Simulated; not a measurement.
Cs$_{2}$O$_{2}$:
```xyz
4
Lattice="-2.1571 3.2299 3.7738 2.1571 -3.2299 3.7738 2.1571 3.2299 -3.7738" Properties=species:S:1:pos:R:3 pbc="T T T"
Cs     0.0000     0.0000     1.9179
Cs     0.0000     0.0000     5.6297
O      0.0000     3.9783     0.0000
O      0.0000     2.4816     0.0000
```

Relaxed with the unnamed program at the r²SCAN level (PAW). Indices refer to the conventional cell of Immm, a = 4.3143 Å, b = 6.4599 Å, c = 7.5476 Å, α = 90.00°, β = 90.00°, γ = 90.00°.

Task: Simulate the powder diffraction pattern (Cu Kα, λ = 1.54184 Å; lines above 1 %) up to 2θ = 90°.

Result: Simulated powder pattern, Cu Kα, λ = 1.54184 Å (kinematic, ideal powder, no thermal factors, no anomalous dispersion; the 30 strongest lines at most, above 1 %, up to 2θ = 90°):

```json
[
 {"2θ (°)": "18.08", "d (Å)": "4.908", "I/Imax (%)": "3.7", "hkl": "(011)"},
 {"2θ (°)": "23.57", "d (Å)": "3.774", "I/Imax (%)": "41", "hkl": "(002)"},
 {"2θ (°)": "24.82", "d (Å)": "3.588", "I/Imax (%)": "79", "hkl": "(110)"},
 {"2θ (°)": "27.62", "d (Å)": "3.230", "I/Imax (%)": "39", "hkl": "(020)"},
 {"2θ (°)": "34.49", "d (Å)": "2.600", "I/Imax (%)": "100", "hkl": "(112)"},
 {"2θ (°)": "36.62", "d (Å)": "2.454", "I/Imax (%)": "34", "hkl": "(022)"},
 {"2θ (°)": "41.88", "d (Å)": "2.157", "I/Imax (%)": "15", "hkl": "(200)"},
 {"2θ (°)": "47.17", "d (Å)": "1.927", "I/Imax (%)": "19", "hkl": "(130)"},
 {"2θ (°)": "48.23", "d (Å)": "1.887", "I/Imax (%)": "9.8", "hkl": "(004)"},
 {"2θ (°)": "48.62", "d (Å)": "1.873", "I/Imax (%)": "12", "hkl": "(202)"},
 {"2θ (°)": "50.90", "d (Å)": "1.794", "I/Imax (%)": "14", "hkl": "(220)"},
 {"2θ (°)": "53.39", "d (Å)": "1.716", "I/Imax (%)": "20", "hkl": "(132)"},
 {"2θ (°)": "54.98", "d (Å)": "1.670", "I/Imax (%)": "18", "hkl": "(114)"},
 {"2θ (°)": "56.48", "d (Å)": "1.629", "I/Imax (%)": "10.0", "hkl": "(024)"},
 {"2θ (°)": "56.83", "d (Å)": "1.620", "I/Imax (%)": "19", "hkl": "(222)"},
 {"2θ (°)": "57.03", "d (Å)": "1.615", "I/Imax (%)": "3.8", "hkl": "(040)"},
 {"2θ (°)": "62.56", "d (Å)": "1.485", "I/Imax (%)": "8.7", "hkl": "(042)"},
 {"2θ (°)": "65.75", "d (Å)": "1.420", "I/Imax (%)": "7.4", "hkl": "(204)"},
 {"2θ (°)": "66.62", "d (Å)": "1.404", "I/Imax (%)": "5.2", "hkl": "(310)"},
 {"2θ (°)": "69.76", "d (Å)": "1.348", "I/Imax (%)": "12", "hkl": "(134)"},
 {"2θ (°)": "71.74", "d (Å)": "1.316", "I/Imax (%)": "11", "hkl": "(312)"},
 {"2θ (°)": "72.74", "d (Å)": "1.300", "I/Imax (%)": "9.4", "hkl": "(224)"},
 {"2θ (°)": "73.21", "d (Å)": "1.293", "I/Imax (%)": "3.8", "hkl": "(240)"},
 {"2θ (°)": "77.05", "d (Å)": "1.238", "I/Imax (%)": "4.7", "hkl": "(150)"},
 {"2θ (°)": "78.15", "d (Å)": "1.223", "I/Imax (%)": "9.1", "hkl": "(242)"},
 {"2θ (°)": "80.28", "d (Å)": "1.196", "I/Imax (%)": "4.0", "hkl": "(330)"},
 {"2θ (°)": "81.00", "d (Å)": "1.187", "I/Imax (%)": "7.8", "hkl": "(116)"},
 {"2θ (°)": "81.92", "d (Å)": "1.176", "I/Imax (%)": "5.9", "hkl": "(152)"},
 {"2θ (°)": "85.10", "d (Å)": "1.140", "I/Imax (%)": "5.7", "hkl": "(332)"},
 {"2θ (°)": "86.39", "d (Å)": "1.126", "I/Imax (%)": "5.3", "hkl": "(314)"}
]
```

The first step of the workflow began from a Materials Project structure, measured or hypothetical; the Crystallography Open Database copy checked does not list it. Its standing as an ambient phase is unchecked. The cell was relaxed with r²SCAN under the symmetry of its start; its stability against distortions is not shown here. Spin–orbit coupling is left out wherever it is not named.

Potentials: the later of the program's two PAW sets.
